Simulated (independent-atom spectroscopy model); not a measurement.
K₂CdSe₂O₆: X-ray fluorescence

Material: K₂CdSe₂O₆, density 4.157 g/cm³ (from a cell in the Crystallography Open Database). Calculated with the Sherman equation for a thick sample under monochromatic light: primary fluorescence only, ideal detector. Only a fixed set of main lines is modelled (Kα, Kβ; from Sc Lℓ, Lη, Lα, Lβ1-4,6,15, Lγ1-3; from Gd Mα and Mβ, which are rough), and Siegbahn partners within 80 eV are merged at their weighted mean. Lines under 1 keV or 0.3 % are left out.

Conditions: 59.54 keV photons, incidence 90°, take-off 30° from the surface.

| energy (keV) | assignment | relative intensity | depth (μm) |
| --- | --- | --- | --- |
| 11.208 | Se Kα1,2 | 22.8 | 26 |
| 12.494 | Se Kβ1,3 | 4.6 | 34 |
| 22.984 | Cd Kα2 | 52.1 | 68 |
| 23.174 | Cd Kα1 | 100.0 | 69 |
| 26.083 | Cd Kβ1,3 | 37.0 | 93 |
| 26.644 | Cd Kβ2 | 6.9 | 98 |

The depth is the 1/e sampling depth of each line in this geometry.

Problem. How do the shares of the listed intensity compare with the atomic fractions?

Solution. Cd: 87.7 % of the intensity, 9.1 % of the atoms; Se: 12.3 % of the intensity, 18.2 % of the atoms. Excitation, fluorescence yield and absorption in the matrix differ from line to line. No peak is listed for K, O (not excited, outside the range or under the cut).
